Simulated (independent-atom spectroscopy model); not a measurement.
Calculated: angle-resolved photoelectron peak ratio of a uniform film on a substrate, with effective attenuation lengths from TPP-2M inelastic mean free paths (nominal band gaps) corrected for elastic scattering by the single-scattering albedo, Dirac-Hartree-Slater cross sections, magic-angle geometry in the dipole approximation. Angles are from the surface normal. Film NiO (6.28 g/cm³) on InP (4.81 g/cm³), photon energy 5414.7 eV, peaks Ni 2s (film) and In 2p3/2 (substrate).

Attenuation lengths: 5.67 nm for the film peak in the film, 2.42 nm for the substrate peak in the film and 2.98 nm in the substrate.

Task: The model is R = R∞·[1 − exp(−d/(L_f cos θ))]/exp(−d/(L_s cos θ)), with L_f and L_s the lengths of the film and substrate peaks in the film, and R∞ = 0.5190 the ratio of the two bulk signals. How thick is the film?

| emission angle (°) | film/substrate ratio |
| --- | --- |
| 0 | 0.224 |
| 10 | 0.230 |
| 20 | 0.246 |
| 30 | 0.280 |
| 40 | 0.341 |
| 45 | 0.390 |
| 50 | 0.460 |
| 55 | 0.566 |

Result: d = 1.5 nm. At normal emission 1 − exp(−d/L_f) = 0.233 and exp(−d/L_s) = 0.538, which gives R ≈ 0.224.
